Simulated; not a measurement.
Si (β-Sn type, space group No. 141) at seven volumes, LDA (plane waves, PAW), shape and atoms relaxed at each. One row is withheld.

```
V (Å³/atom)  P (GPa)
-----------  -------
13.483         13.53
13.928          8.26
14.372          3.79
14.817          0.00
15.261         -3.21
15.706         -5.94
16.150             ?
```

### Question
Fit the shown pressures and predict the withheld one.

### Answer
P = (3/2)B₀(x^(7/2) − x^(5/2))[1 + (3/4)(B′ − 4)(x − 1)] with x = (V₀/V)^(2/3). Least squares on the six rows gives V₀ = 14.817 Å³/atom, B₀ = 116 GPa, B′ = 4.46. At V = 16.150, x = 0.9442 and P = -8.25 GPa. The run itself gave -8.25 GPa.

Space group I4_1/amd (β-Sn type). This is a known high-pressure phase of the composition, computed here at zero temperature, both compressed and stretched about its zero-pressure volume. The cell was relaxed with LDA under the symmetry of its start; of distortions, only those at the zone centre were tested.

Potentials: the later of the program's two PAW sets.
